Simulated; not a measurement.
Relaxed TaAgO3 (space group R-3c):

```yaml
crystal:
  lattice:
    - [2.70645, 1.56257, 4.57259]
    - [-2.70645, 1.56257, 4.57259]
    - [0.00000, -3.12514, 4.57259]
  atoms:
    - { symbol: Ta, position: [0.50000, 0.50000, 0.50000] }
    - { symbol: Ta, position: [0.00000, 0.00000, 0.00000] }
    - { symbol: O, position: [0.32457, 0.17543, 0.75000] }
    - { symbol: O, position: [0.75000, 0.32457, 0.17543] }
    - { symbol: O, position: [0.17543, 0.75000, 0.32457] }
    - { symbol: O, position: [0.25000, 0.67543, 0.82457] }
    - { symbol: O, position: [0.67543, 0.82457, 0.25000] }
    - { symbol: O, position: [0.82457, 0.25000, 0.67543] }
    - { symbol: Ag, position: [0.75000, 0.75000, 0.75000] }
    - { symbol: Ag, position: [0.25000, 0.25000, 0.25000] }
```

The atoms are displaced by Q × the pattern below (from a DFPT mode at Γ, largest move 1; Q in Å), at fixed cell.

```tsv
atom	x	y	z
Ta1	0.000	0.000	0.203
Ta2	0.000	0.000	-0.203
O3	1.000	0.000	0.000
O4	-0.500	0.866	0.000
O5	-0.500	-0.866	0.000
O6	-0.500	0.866	0.000
O7	1.000	0.000	0.000
O8	-0.500	-0.866	0.000
```

Atoms not listed stay in place.

These are LDA (plane waves to 420 eV, PAW, scalar-relativistic) values and carry that method's errors. k mesh 8×8×8 (Γ-centred), Fermi-Dirac smearing 0.05 eV. E stands for the smeared free energy. Spin-orbit coupling is left out, though Ta is heavy. TaAgO3 is run without spin polarisation. TaAgO3 was relaxed with its symmetry unable to fall. The relaxation of TaAgO3 began in R3c and ended in this group. ΔE is measured from the undisplaced structure.

```csv
Q (Å),ΔE (meV/cell)
-0.280,1751
-0.187,743
-0.093,181
0.000,0
0.093,181
0.187,743
0.280,1751
```

Question: Which DFPT wavenumber at Γ belongs to this mode?
A. 118 cm⁻¹
B. 603 cm⁻¹
C. 317 cm⁻¹
D. 422 cm⁻¹

Answer: C, 317 cm⁻¹. The curvature of the scan gives 317 cm⁻¹

(For displaced atoms, the force is minus the slope of the energy, and its curvature is a force constant, which sets phonon frequencies.)
